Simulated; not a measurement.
CsICl2 (space group R-3m)

```yaml
crystal:
  lattice:
    - [3.10801, 1.79441, 4.10996]
    - [-3.10801, 1.79441, 4.10996]
    - [0.00000, -3.58882, 4.10996]
  atoms:
    - { symbol: Cs, position: [0.00000, 0.00000, 0.00000] }
    - { symbol: I, position: [0.50000, 0.50000, 0.50000] }
    - { symbol: Cl, position: [0.70618, 0.70618, 0.70618] }
    - { symbol: Cl, position: [0.29382, 0.29382, 0.29382] }
```

E(V) scan at fixed shape, V₀ the volume above. The atoms relax within the cell's symmetry.

Method: PBEsol (plane waves to 420 eV, PAW, scalar-relativistic). k mesh 7×7×7 (Γ-centred), Fermi-Dirac smearing 0.05 eV. Stress and pressure are positive under compression. CsICl2 was relaxed with its symmetry unable to fall. Spin-orbit coupling is left out, though I is heavy.

At one point of the scan the stress tensor (GPa) is:

```
   0.43     0.00     0.00
   0.00     0.43     0.00
   0.00     0.00     0.46
```

### Question
Which point is it?
A) V/V₀ = 0.983
B) V/V₀ = 0.900
C) V/V₀ = 0.933
D) V/V₀ = 0.967

### Answer
D, V/V₀ = 0.967

(A scan under strain: stresses follow from slopes of the energy per volume, elastic moduli from its curvatures.)
